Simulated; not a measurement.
CaC₂ in space group C2/m (No. 12; Ca on 4i, C on 4i, C on 4i) at seven volumes, r²SCAN in a plane-wave PAW code, shape and atoms relaxed at each. One row is withheld.

```csv
V (Å³/atom),P (GPa),gap on the k-mesh (eV)
14.700,6.76,2.32
15.185,4.15,2.43
15.670,?,?
16.154,0.00,2.61
16.639,-1.64,2.70
17.123,-3.04,2.77
17.608,-4.23,2.84
```

Task: Fit the shown pressures and predict the withheld one.

Result: Third-order Birch–Murnaghan: P = (3/2)B₀(x^(7/2) − x^(5/2))[1 + (3/4)(B′ − 4)(x − 1)] with x = (V₀/V)^(2/3). Least squares on the six rows gives V₀ = 16.154 Å³/atom, B₀ = 58.84 GPa, B′ = 4.19. At V = 15.670, x = 1.0205 and P = 1.91 GPa. The run itself gave 1.91 GPa.

Task: Do the same for the gap.

Result: A parabola in y = ln(V/V₀) gives E_g = 2.61 + (2.9)y + (-3)y² eV; at y = -0.0304 that is 2.52 eV. The run gave 2.53 eV.

The workflow started from a Materials Project entry (that database holds measured and hypothetical structures alike); the Crystallography Open Database copy checked does not list it. COD files the formula under space group No. 2. Whether it is the stable phase at ambient conditions was not checked. Symmetry was held in the r²SCAN relaxation; its stability against distortions is not shown here.

Potentials: the later of the program's two PAW sets.
